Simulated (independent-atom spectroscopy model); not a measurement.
# Microprobe k-ratios of K₃HS₂O₈

Material: K₃HS₂O₈, density 2.452 g/cm³ (from a DFT-relaxed cell). Simulated microprobe data: single-scattering Monte Carlo (8000 tracks, Dirac elastic cross sections, Joy-Luo stopping), k-ratios against notional pure-element standards, absorption on the way out, no fluorescence or Coster-Kronig feeding. H to Be give no line. Absorption of lines under 1 keV comes from tables that are poor there, so their k-ratios are uncertain by tens of per cent; lines near an edge of the matrix are ill-defined too.

Beam 15 keV at normal incidence, take-off angle 52.5°.

| line | mass share (%) | k-ratio | k / mass fraction | escaping fraction | mean depth (nm) |
| --- | --- | --- | --- | --- | --- |
| K Kα | 37.8 | 0.337 | 0.89 | 0.93 | 670 |
| S Kα | 20.7 | 0.192 | 0.93 | 0.91 | 710 |
| O Kα | 41.2 | 0.115 | 0.28 | 0.19 | 810 |

Run: 0.65 s of CPU time on 1 thread of Intel(R) Xeon(R) Processor @ 2.60GHz (shared host), peak memory 0.87 GiB. The time includes the standards where they had not yet been cached.
